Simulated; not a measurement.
Q: Each is relaxed and computed with r²SCAN in a plane-wave PAW code. Which is the only metal?
(A) SiGeC2, P-4m2 (Si on 1a, C on 2g, Ge on 1c)
(B) SiGe, R-3m (Ge on 3a, Si on 3b)
(C) SiGe3, P-4m2 (Si on 1a, Ge on 2g, Ge on 1c)
(D) Si3Ge, P-4m2 (Si on 2g, Si on 1a, Ge on 1c)

A: B, SiGe, R-3m (Ge on 3a, Si on 3b). SiGe: metal; SiGe3: gap 0.56 eV (indirect); SiGeC2: gap 1.80 eV (indirect); Si3Ge: gap 0.56 eV (indirect). Typed or built starts, not in the databases checked: SiGe, R-3m (Ge on 3a, Si on 3b); SiGe3, P-4m2 (Si on 1a, Ge on 2g, Ge on 1c); SiGeC2, P-4m2 (Si on 1a, C on 2g, Ge on 1c); Si3Ge, P-4m2 (Si on 2g, Si on 1a, Ge on 1c). All cells were relaxed under the symmetry of their starts (and spin orders); stability against distortions was not tested throughout. Scalar-relativistic: spin–orbit coupling is off unless named, which matters more the heavier the elements.

Potentials: the earlier of the program's two PAW sets. The files were generated under PBE; for other functionals the program regenerates the frozen cores, and for LDA and PBEsol the local potential too.
